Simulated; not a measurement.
GaAs (zinc blende), relaxed and computed with several functionals (plane waves, PAW).

```
functional  a (Å)  gap (eV)  B₀ by P(V) fit (GPa)  electron conductivity mass (mₑ)
----------  -----  --------  --------------------  -------------------------------
PBE         5.745      0.16                  60.2                            0.010
LDA         5.603      0.49                  74.0                            0.028
r²SCAN          ?         ?                     ?                                ?
```

What belongs in the gaps?


- r²SCAN, a (Å): 5.665
- r²SCAN, gap (eV): 0.97
- r²SCAN, B₀ by P(V) fit (GPa): 72.3
- r²SCAN, electron conductivity mass (mₑ): 0.052

All cells were relaxed under the symmetry of their starts (and spin orders); stability against distortions was not tested throughout. Spin–orbit coupling is left out wherever it is not named.

Potentials: the earlier of the program's two PAW sets. The files were generated under PBE; for other functionals the program regenerates the frozen cores, and for LDA and PBEsol the local potential too.

The program is a plane-wave DFT code.
